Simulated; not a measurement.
LuSi

```
Lu Si
1.0
     2.07729   -5.13033    0.00000
     2.07729    5.13033    0.00000
     0.00000    0.00000    3.74435
Lu Si
2 2
Direct
  0.85929 0.14071 0.75000
  0.14071 0.85929 0.25000
  0.57840 0.42160 0.75000
  0.42160 0.57840 0.25000
```

Atom numbers follow the list: Lu1, Lu2, Si3, Si4.

Structure from Materials Project entry mp-1001612 (possibly hypothetical), not relaxed further.

Spin–orbit coupling is left out, though it moves levels of the heavy atoms by tenths of an eV or more.

Levels of theory: DFT, r2SCAN, all-electron LAPW, scalar-relativistic; DFT, r2SCAN, PAW with the program's default frozen-core files, scalar-relativistic.

For LAPW: a Γ-centred 9×9×9 k mesh, Fermi–Dirac smearing of 0.03 eV, basis error target 1 meV/atom, no spin polarisation. PAW takes a cutoff of 500 eV at this cell (files made with PBE, cores remade for this functional). The runs share mesh, smearing and spin set-up. Values come from LAPW unless marked.

```yaml
Bader_charges_from_the_PAW_run: Lu1 +1.46, Si3 -1.46 e
Density_of_states_at_the_Fermi_level_0.2_eV_bin: 1.70 states/eV per cell
Löwdin_charges_with_0.15_e_of_the_cell_spilling_out_of_the_atomic_basis_so_their_sizes_and_signs_hang_on_that_basis: Lu1 0.23, Si3 -0.15 e
Band_gap: "none: bands cross the Fermi level, a metal"
Volume_per_atom: 19.95 Å³
```

Task: Predict this quantity. Largest force.

Result: 0.013 eV/Å on Lu1.

Task: Stress xx, yy, zz (compression positive): what does the calculation give?

Result: -0.95, -0.61, -0.52 GPa.

Task: Give the computed value. Pressure at this cell.

Result: -6.9 kbar.

Of two timed runs behind this (inputs of 4 atoms), the shorter took 1.7 min of wall time and the longer 2.2 min, on one thread of Arm Neoverse V2. Launch command: `dft run input.yaml --threads 1 --pin off --max-ram 4096MiB --backend cpu --events-out ev --progress --plain --runs-dir out`. The hosts were shared, so the times are rough. The program was a development build.
